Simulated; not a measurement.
The relaxed structure here is a generated cell of InAs: the first start was made by placing the elements on the sites of a structure type, and the end was not matched to a known phase here, so it may be hypothetical. Known forms of InAs include space group No. 216.

One stationary structure of InAs. All values below come from PBE (plane waves to 420 eV, PAW, scalar-relativistic).

```
CELL_PARAMETERS angstrom
      3.57768     0.00000     0.00000
      0.00000     3.57768     0.00000
      0.00000     0.00000     3.57768
ATOMIC_POSITIONS crystal
  In 0.00000 0.00000 0.00000
  As 0.50000 0.50000 0.50000
```

Task: Determine the symmetry and give the standard cell with its independent sites.

Result: Space group Pm-3m (No. 221); a = b = c = 3.578 Å, α = β = γ = 90.00°

| atom | site | symmetry | x | y | z |
|---|---|---|---|---|---|
| In | 1a | m-3m | 0.0000 | 0.0000 | 0.0000 |
| As | 1b | m-3m | 0.5000 | 0.5000 | 0.5000 |

This is the CsCl type.

Task: Give the shortest distances between elements (the closest pairs, up to four, under 3.6 Å).

Result: As–In 3.10 Å; As–As 3.58 Å; In–In 3.58 Å.

```json
{
 "volume_per_atom": "22.90 Å³",
 "band_gap": "zero (metallic)",
 "Density of states at the Fermi level": "about 0.65 states/eV/atom (0.05 eV Fermi–Dirac broadening, 13×13×13 k-mesh)"
}
```

No spin polarisation in the result.

The run could not lower the symmetry of its start; a shaken copy of this end point relaxes with PBE to P4/mmm (No. 123), 0.21 eV/atom lower.
